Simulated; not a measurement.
Here is the system:

Sr₂MnO₄:
```yaml
crystal:
  lattice:
    - [2.65121, -6.21026, 0.00000]
    - [2.65121, 6.21026, 0.00000]
    - [0.00000, 0.00000, 5.30184]
  atoms:
    - { symbol: Sr, position: [0.35554, 0.64446, 0.00000] }
    - { symbol: Sr, position: [0.64446, 0.35554, 0.00000] }
    - { symbol: Mn, position: [0.00000, 0.00000, 0.00000] }
    - { symbol: O, position: [0.25000, 0.25000, 0.75000] }
    - { symbol: O, position: [0.75000, 0.75000, 0.75000] }
    - { symbol: O, position: [0.15610, 0.84390, 0.00000] }
    - { symbol: O, position: [0.84390, 0.15610, 0.00000] }
    - { symbol: Sr, position: [0.85554, 0.14446, 0.50000] }
    - { symbol: Sr, position: [0.14446, 0.85554, 0.50000] }
    - { symbol: Mn, position: [0.50000, 0.50000, 0.50000] }
    - { symbol: O, position: [0.75000, 0.75000, 0.25000] }
    - { symbol: O, position: [0.25000, 0.25000, 0.25000] }
    - { symbol: O, position: [0.65610, 0.34390, 0.50000] }
    - { symbol: O, position: [0.34390, 0.65610, 0.50000] }
```
The run is spin-polarised.

This is the PBEsol-relaxed structure.

Task: All from plane-wave PAW PBEsol, unless another level is named. Give the magnetic order.

Result: antiferromagnetic.

Task: Predict the Bader charges.

Result: Sr +1.53, Mn +1.81, O -1.28 to -1.16 e.

Space group I4/mmm. The workflow started from an entry of the Crystallography Open Database (COD). Whether it is the stable phase at ambient conditions was not checked. Symmetry was held in the PBEsol relaxation, as lowered by the spin order; whether a distortion lowers the energy is not shown. Magnetic state: antiferromagnetic, chosen from 5 collinear starts compared on coarse meshes (ties went to the first, and starts can fall back to one state), not a proven ground state. No Hubbard U is applied.

Potentials: the later of the program's two PAW sets.
